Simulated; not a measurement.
Data:

SrCd2P2:
Space group P-3m1 (No. 164); a = 4.309 Å, b = 4.309 Å, c = 7.185 Å, α = 90.00°, β = 90.00°, γ = 120.00°

```tsv
atom	site	symmetry	x	y	z
Sr	1a	-3m.	0.0000	0.0000	0.0000
Cd	2d	3m.	0.6667	0.3333	0.3648
P	2d	3m.	0.3333	0.6667	0.2525
```

This is the PBEsol-relaxed structure.

**Question.** All from DFT-PBEsol with PAW potentials, unless another level is named. Predict the Born charges (a third of the trace).

**Answer.** Sr +2.69, Cd +1.92, P -3.27 e.

**Question.** What about the electronic dielectric constant ε∞ (DFPT)?

**Answer.** 12.1 (xx = yy), 11.0 (zz).

**Question.** Next, the Bader charges?

**Answer.** Sr +1.37, Cd +0.44, P -1.13 e.

The workflow started from a Materials Project entry (that database holds measured and hypothetical structures alike); the Crystallography Open Database copy checked does not list it. Its standing as an ambient phase is unchecked. The cell was relaxed with PBEsol under the symmetry of its start; whether a distortion lowers the energy is not shown. Scalar-relativistic: spin–orbit coupling is off unless named, which matters more the heavier the elements.

Potentials: the later of the program's two PAW sets.
